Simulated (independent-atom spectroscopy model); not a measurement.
Electron backscattering and penetration of Ni₂SbTe

Material: Ni₂SbTe, density 8.593 g/cm³ (from a DFT-relaxed cell). Monte Carlo simulation with 6000 electron tracks, free-atom Dirac elastic cross sections and the Joy-Luo stopping power; no straggling, secondaries or channelling.

Beam tilt 0° from the normal.

| beam (keV) | backscatter coefficient | mean exit energy / beam energy | depth holding 99 % of tracks (nm) | median deposition depth (nm) | radius holding 90 % of exits (nm) |
| --- | --- | --- | --- | --- | --- |
| 3 | 0.35 | 0.72 | 61 | 18 | 28 |
| 5 | 0.36 | 0.72 | 120 | 37 | 65 |
| 30 | 0.37 | 0.73 | 2100 | 640 | 1200 |

Run: 0.92 s of CPU time on 1 thread of Intel(R) Xeon(R) Processor @ 2.60GHz (shared host), peak memory 0.87 GiB.
